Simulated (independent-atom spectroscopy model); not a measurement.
Peak areas are calculated for a homogeneous solid (computed cross sections, dipole angular factors, TPP-2M paths, tabulated binding energies of the elements, no chemical shifts). The TPP-2M gap parameter is set to 0, which shortens the paths if the solid is an insulator. At this photon energy non-dipole terms are ignored and TPP-2M is extrapolated. Listed are full shells bound by more than 14 eV, with kinetic energy above 150 eV and area above 1 % of the strongest (a doublet is listed only if both partners pass the cuts on binding and kinetic energy, and then whole if its stronger partner passes 1 %); Auger lines and the 2s levels of N, O and F are left out, and shallow levels are bands in real solids. Conditions: photon energy 5414.7 eV, 60° between source and analyser; density 3.332 g/cm³.

Question: Every element of the compound shows at least one peak. Which elements are present, and in what ratio?

```tsv
binding energy (eV)	relative intensity
25.4	1.2
44.3	2.6
72.6	1.5
117.8	7.8
149.7	5.2
346.2	6.4
349.7	3.4
438.4	18.7
532.0	52.9
1559.0	100.0
1839.0	61.9
4038.5	99.5
```

In this model the signal per atom, relative to the largest, is 1.00 for the peak at 4038.5, 0.503 for the peak at 1559.0, 0.622 for the peak at 1839.0, 0.0887 for the peak at 532.0.

Answer: CaAl₂SiO₆. Assignments: 25.4 Ca 3p, 44.3 Ca 3s, 72.6 Al 2p, 117.8 Al 2s, 149.7 Si 2s, 346.2 Ca 2p3/2, 349.7 Ca 2p1/2, 438.4 Ca 2s, 532.0 O 1s, 1559.0 Al 1s, 1839.0 Si 1s, 4038.5 Ca 1s. Intensity over signal per atom gives Ca 99.5/1.00 ≈ 99, Al 100.0/0.503 ≈ 200, Si 61.9/0.622 ≈ 99, O 52.9/0.0887 ≈ 600, in the ratio 1 : 2 : 1 : 6.
